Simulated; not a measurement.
Input file for the program:

Input:
```yaml
crystal:
  lattice:
    - [-1.725, 1.725, 5.84]
    - [1.725, -1.725, 5.84]
    - [1.725, 1.725, -5.84]
  atoms:
    - { symbol: Nb, position: [0.5, 0.5, 0.0] }
    - { symbol: Nb, position: [0.25, 0.75, 0.5] }
    - { symbol: As, position: [0.916, 0.916, 0.0] }
    - { symbol: As, position: [0.666, 0.166, 0.5] }
kpoints:
  mp_grid: { grid: [10, 10, 10] }
basis: { xc_grid: 2 }
hamiltonian:
  xc: lda
  pseudopotentials: { kind: paw }
scf:
  occupations: { method: gaussian, width: 0.05 }
relax:
  f_tol: 0.02
  max_steps: 150
  cell: {}
output: { eigenvalues: true }
```

Output (shortened):

```
basis.fft_grid_basis auto: the FFT boxes are laid along the combinations [[1, 0, 1], [0, 1, 1], [0, 0, 1]] of the cell's own vectors, 3.450, 3.450 and 6.329 Å …
Pseudopotential: Nb, paw, valence charge 13
Pseudopotential: As, paw, valence charge 15
Functional definition: SPW92
Crystal: 4 atoms, lattice volume = 69.511 Å³
Basis set: ecut = 420 eV, 1371 PW (Γ), FFT grids on a1+a3, a2+a3, a3, exchange–correlation on 48×48×90 points (8 copies of the dense FFT grid, shifted against one another)
Bands: 34, of which v1, the nominal top of the filled ones, is band 28 counted from 1 (27 counted from 0)
Symmetry: 8 space group operations
Space group: I41md (ITA 109), of the structure as read, at distance tolerance 4.1e-5 Å
k-points: 102 of 1000 (time reversal used)
SCF 1 converged in 7 iterations: F = -18435.573398 eV  dr2 = 4.79e-8
relax step   1: F+E_penalty+E_count = -18435.57339778 eV  Δ(F+E_penalty+E_count) = +0.000e0 eV  max|allowed force component| = 2.708e-1 eV/Å  Δτ_max = 0.0000 Å  P = -5.366 GPa  Ω = 69.511 Å³  (7 SCF iters, dr2 threshold 1.00e-7 eV, accepted)
Crystal: 4 atoms, lattice volume = 64.928 Å³
Basis set: ecut = 420 eV, 1251 PW (Γ), FFT grids on a1+a3, a2+a3, a3, exchange–correlation on 48×48×90 points (8 copies of the dense FFT grid, shifted against one another)
SCF 2 converged in 6 iterations: F = -18435.563087 eV  dr2 = 9.26e-8
relax step   2: F+E_penalty+E_count = -18435.56308703 eV  Δ(F+E_penalty+E_count) = +1.031e-2 eV  max|allowed force component| = 1.767e-1 eV/Å  Δτ_max = 0.0261 Å  P = +7.153 GPa  Ω = 64.928 Å³  energy of the carried Pulay correction = +8.150e-4 eV  (6 SCF …
Crystal: 4 atoms, lattice volume = 67.448 Å³
Basis set: ecut = 420 eV, 1323 PW (Γ), FFT grids on a1+a3, a2+a3, a3, exchange–correlation on 48×48×90 points (8 copies of the dense FFT grid, shifted against one another)
SCF 3 converged in 9 iterations: F = -18435.617969 eV  dr2 = 2.39e-12
relax step   3: F+E_penalty+E_count = -18435.61796937 eV  Δ(F+E_penalty+E_count) = -4.457e-2 eV  max|allowed force component| = 3.032e-2 eV/Å  Δτ_max = 0.0130 Å  P = -0.271 GPa  Ω = 67.448 Å³  energy of the carried Pulay correction = +3.600e-4 eV  (9 SCF iters, accepted)
Crystal: 4 atoms, lattice volume = 67.351 Å³
SCF 4 converged in 6 iterations: F = -18435.618157 eV  dr2 = 8.40e-11
relax step   4: F+E_penalty+E_count = -18435.61815713 eV  Δ(F+E_penalty+E_count) = -1.878e-4 eV  max|allowed force component| = 1.131e-3 eV/Å  Δτ_max = 0.0013 Å  P = -0.006 GPa  Ω = 67.351 Å³  energy of the carried Pulay correction = +3.772e-4 eV  (6 SCF …
Crystal: 4 atoms, lattice volume = 67.351 Å³
SCF 5 converged in 6 iterations: F = -18435.617807 eV  dr2 = 3.00e-13
relax step   5: F+E_penalty+E_count = -18435.61780677 eV  Δ(F+E_penalty+E_count) = +3.504e-4 eV  max|allowed force component| = 1.131e-3 eV/Å  Δτ_max = 0.0000 Å  P = -0.010 GPa  Ω = 67.351 Å³  stress off target by 2.04e-2 GPa  SCF on the basis re-selected at …
SCF converged after 6 iterations
Free energy (F): -18435.617807 eV
Harris-Foulkes:  -18435.617807 eV  (|F-HF|=0.00e0)
Internal energy: -18435.616687 eV  (E = F + TS)
E sigma→0 (E₀):  -18435.617247 eV
Entropy (-TS):   -0.001119 eV (-0.280 meV/atom)
Fermi energy:    16.635485 eV
--- Per-component energies (eV) ---
  E_band       = -466.355789
  E_kinetic    = 1004.663104
  E_local      = -4260.142040  (includes V_loc(G=0)·N_el)
  E_nonlocal   = -1081.010406
  E_hartree    = 2115.308283
  E_xc         = -511.119281
  E_vxc        = -590.194339  (∫ρ·V_xc dr)
  E_paw        = -9439.336713  (= ΣΔE_a)
  E_vpaw       = 229.711287  (= ΣTr[D̂ρ^β])
  E_aug_tail   = 0.000026  (compensation charges beyond the density's cutoff)
  E_ewald      = -6268.981510
  E_core_change = 5.001849  (= ΣΔE_core)
  E_smearing   = -0.001119  (= −TS)
  E_closure    =  0.000000  (closes the sum)
  Σ components = -18435.617807   (vs F -18435.617807, Δ=0.00e0)
--- Forces (eV/Å), atoms counted from 1 ---
  atom   1  Nb     0.00000000     0.00000000    -0.00113148
  atom   2  Nb     0.00000000     0.00000000    -0.00113148
  atom   3  As     0.00000000     0.00000000     0.00113146
  atom   4  As     0.00000000     0.00000000     0.00113146
  max |Σ_I F_I| component: 2.49e-8 eV/Å
--- Stress (GPa, compression-positive) ---
       -0.020439       0.000000       0.000000
        0.000000      -0.020439       0.000000
        0.000000       0.000000       0.011727
  P = ⅓ Tr σ = -0.0097 GPa (-0.097 kbar)
--- Band table (eV; the first three rows and the last of 102) ---
  k-point 0: bands = ["-38.2580", "-38.2238", "-18.9609", "-18.9609", "-18.9440", "-18.9403", "-18.9386", "-18.9369", "-18.9299", "-18.9279", "-18.9279", "-18.9255", "-14.5712", "-14.4316", "-14.4316", "-14.2734", "-14.2734", "-14.2084", "3.2018", "5.5594", …
  k-point 1: bands = ["-38.2544", "-38.2220", "-18.9618", "-18.9602", "-18.9430", "-18.9408", "-18.9396", "-18.9393", "-18.9293", "-18.9278", "-18.9262", "-18.9244", "-14.5590", "-14.4537", "-14.4486", "-14.2962", "-14.2887", "-14.2073", "3.4561", "5.6361", …
  k-point 2: bands = ["-38.2449", "-38.2177", "-18.9644", "-18.9580", "-18.9464", "-18.9433", "-18.9405", "-18.9384", "-18.9279", "-18.9272", "-18.9230", "-18.9219", "-14.5448", "-14.5091", "-14.4722", "-14.3491", "-14.3274", "-14.2111", "4.1205", "5.7742", …
  k-point 101: bands = ["-38.2409", "-38.2409", "-18.9628", "-18.9628", "-18.9412", "-18.9412", "-18.9377", "-18.9377", "-18.9287", "-18.9287", "-18.9258", "-18.9258", "-14.4420", "-14.4420", "-14.3927", "-14.3927", "-14.2627", "-14.2627", "4.1697", "4.1697", …
--- Relaxed structure (4 steps of the walk, 3 accepted, 1 SCFs on fresh bases) ---
  F+E_penalty+E_count = -18435.61780677 eV   max|allowed force component| = 1.131e-3 eV/Å   (the final SCF, on the basis selected at the relaxed cell)
  cell:  # Å, volume = 67.3513 Å³
    - [-1.7087496430595503, 1.7087496430595503, 5.766724215317903]
    - [1.7087496430595503, -1.7087496430595503, 5.766724215317903]
    - [1.7087496430595503, 1.7087496430595503, -5.766724215317903]
  atoms:
    - { symbol: Nb, position: [0.49877865035380375, 0.49877865035380375, 0.0] }
    - { symbol: Nb, position: [0.2487786503538038, 0.748778650353804, 0.5000000000000001] }
    - { symbol: As, position: [0.9172213496461963, 0.9172213496461963, 0.0] }
    - { symbol: As, position: [0.6672213496461964, 0.16722134964619625, 0.5000000000000001] }
```

Cost: about 2.1 core-minutes (a rough figure) on shared cores.

Space group I4_1md. Symmetry was held in the LDA relaxation. No spin polarisation was allowed. Scalar-relativistic: spin–orbit coupling is off unless named, which matters more the heavier the elements.

Potentials: the later of the program's two PAW sets.

The program is a plane-wave DFT code.
